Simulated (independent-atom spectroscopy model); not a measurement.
Calculated: specular X-ray reflectivity by Parratt recursion with Névot-Croce roughness and Henke factors; no beam divergence or background; θ is the grazing angle of incidence, not 2θ. Photon energy 10000 eV (λ = 1.2398 Å).

Question: A film of MoSe₂ lies on SiO₂ (density 2.2 g/cm³, roughness 0.43 nm). What thickness, density and surface roughness give this curve?

```
θ (°)  log₁₀ R
  0.1    -0.01
 0.15    -0.02
  0.2    -0.07
 0.25    -0.20
  0.3    -0.55
 0.35    -1.39
  0.4    -2.40
 0.45    -1.84
  0.5    -1.85
 0.55    -2.19
  0.6    -2.94
 0.65    -3.36
  0.7    -2.83
 0.75    -2.74
  0.8    -2.94
 0.85    -3.48
  0.9    -4.35
 0.95    -3.74
    1    -3.46
 1.05    -3.51
  1.1    -3.84
 1.15    -4.60
  1.2    -4.79
 1.25    -4.20
  1.3    -4.07
 1.35    -4.22
  1.4    -4.69
 1.45    -5.73
  1.5    -5.10
 1.55    -4.71
  1.6    -4.68
 1.65    -4.93
  1.7    -5.58
 1.75    -6.43
  1.8    -5.49
 1.85    -5.25
  1.9    -5.31
 1.95    -5.67
    2    -6.60
 2.05    -6.63
  2.1    -5.95
 2.15    -5.82
  2.2    -5.97
 2.25    -6.46
  2.3    -8.06
 2.35    -6.92
  2.4    -6.47
 2.45    -6.44
  2.5    -6.68
 2.55    -7.33
```

Answer: The curve was made with thickness 12.4 nm, density 6.07 g/cm³ and roughness 0.49 nm. In a fit the fringe spacing fixes the thickness, the fringe contrast, and the critical angle where the film's is the higher one, the density, and the decay at high angle the roughness. Three successive clear minima on this grid, from 1.75° to 2.3°, give λ/(2Δsin θ) ≈ 13 nm without a refraction correction.
